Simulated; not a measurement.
**Relaxation of Ca$_{2}$Zn**

Computed with DFT PBEsol, scalar-relativistic, plane waves, PAW. Settings: 420 eV cutoff, 12×12×6 k-mesh, Gaussian smearing of 0.10 eV, no spin polarisation.

What was changed in ZnCu2: Cu → Ca on all its sites, cell and atoms relaxed.

Input:

```yaml
crystal:
  lattice:
    - [3.892718701, 1.0e-10, 0.0]
    - [-1.9463593505, 3.3711932848, 0.0]
    - [0.0, 0.0, 7.3856177159]
  atoms:
    - { symbol: Zn, position: [0.0, 0.0, 0.0] }
    - { symbol: Ca, position: [0.3333333333, 0.6666666667, 0.7254030504] }
    - { symbol: Ca, position: [0.6666666667, 0.3333333333, 0.2745969496] }
basis:
  ecutwfc: 420
kpoints:
  mp_grid: { grid: [12, 12, 6] }
hamiltonian:
  xc: pbesol
scf:
  occupations: { method: gaussian, width: 0.1 }
output:
  forces: true
  stress: true
  eigenvalues: true
relax:
  adjacent_minimum: "off"
  f_tol: 0.01
  max_steps: 60
  cell: { stress_tol: 0.1 }
```

F is the free energy. Steps run on the plane waves of an earlier cell, but the last one, and at times one on the way, on a freshly chosen basis, so a repeated geometry can differ a little in energy.

Steps:

```csv
step,F − F(1) (eV),largest force component (eV/Å),V (Å³/atom),P (GPa)
1,0.0000,0.002,32.307,-0.08
2,-0.0003,0.041,32.057,0.03
3,-0.0011,0.016,32.218,-0.02
4,-0.0013,0.002,32.136,0.08
5,-0.0015,0.002,32.272,0.00
6,-0.0015,0.002,32.272,0.00
```

Relaxed structure:

```yaml
crystal:
  lattice:
    - [3.91953, 0.00000, 0.00000]
    - [-1.95977, 3.39442, 0.00000]
    - [0.00000, 0.00000, 7.27701]
  atoms:
    - { symbol: Zn, position: [0.00000, 0.00000, 0.00000] }
    - { symbol: Ca, position: [0.33333, 0.66667, 0.72622] }
    - { symbol: Ca, position: [0.66667, 0.33333, 0.27378] }
```

Symmetry: P-3m1, No. 164, trigonal system. The conventional cell has a = 3.920 Å, b = 3.920 Å, c = 7.277 Å, α = 90.00°, β = 90.00°, γ = 120.00°. Zn (site symmetry -3m) is surrounded by 6 Ca at 3.01 Å. Around Ca (site symmetry 3m) lie 3 Zn at 3.01 Å.

The run converged. The run took roughly 60 core-seconds.